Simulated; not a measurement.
This cell of MgCl₂ (CdI2 type) is off equilibrium:

```yaml
crystal:
  lattice:
    - [3.56521, 0.00000, 0.00000]
    - [-1.78260, 3.08756, 0.00000]
    - [0.00000, 0.00000, 11.37844]
  atoms:
    - { symbol: Mg, position: [0.00000, 0.00000, 0.00000] }
    - { symbol: Mg, position: [0.00000, 0.00000, 0.50000] }
    - { symbol: Cl, position: [0.33333, 0.66667, 0.12702] }
    - { symbol: Cl, position: [0.33333, 0.66667, 0.61237] }
    - { symbol: Cl, position: [0.66667, 0.33333, 0.38763] }
    - { symbol: Cl, position: [0.66667, 0.33333, 0.87298] }
```

All values below come from LDA (plane waves to 420 eV, PAW, scalar-relativistic). k mesh 11×11×3 (Γ-centred), Fermi-Dirac smearing 0.05 eV. Compression counts positive. MgCl2 was relaxed with its symmetry unable to fall.

### Question
What forces act on the atoms (eV/Å, Cartesian)?

### Answer
| atom | Fx | Fy | Fz |
|---|---|---|---|
| Mg1 | 0.000 | 0.000 | 0.000 |
| Mg2 | 0.000 | 0.000 | 0.000 |
| Cl3 | 0.000 | 0.000 | -0.564 |
| Cl4 | 0.000 | 0.000 | 0.644 |
| Cl5 | 0.000 | 0.000 | -0.644 |
| Cl6 | 0.000 | 0.000 | 0.564 |

(A displaced cell: forces are minus the slopes of the energy, force constants its curvatures, and phonons follow from these.)
